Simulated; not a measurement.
Crystals of one structure type (wurtzite) and one family of elements, relaxed and computed with DFT-LDA with PAW potentials.

| crystal | V (Å³/atom) | K_Hill (GPa) |
|---|---|---|
| BN | 5.76 | 402 |
| GaN | 11.05 | 203 |
| BP | 11.32 | 176 |
| BAs | 13.23 | 147 |
| AlP | 20.05 | 90.0 |
| GaAs | 21.97 | ? |
| AlAs | 22.29 | 75.5 |

Problem. Fit a straight line to ln K against ln V and predict the withheld value.

Solution. Least squares on the 6 shown rows: ln K = -1.23 × ln V + (8.178), with a scatter of 4 %. For GaAs this gives 79.7. The run itself gave 74.2, further off than the typical scatter, but GaN, one of the fitted rows, lies at least as far from the line. So this miss alone doesn't mark GaAs as a special case.

Not the usual ambient phase: BN, wurtzite; BP, wurtzite; BAs, wurtzite; AlP, wurtzite; GaAs, wurtzite; AlAs, wurtzite. All cells were relaxed under the symmetry of their starts (and spin orders); stability against distortions was not tested throughout. Spin–orbit coupling is left out wherever it is not named.

Potentials: the later of the program's two PAW sets.
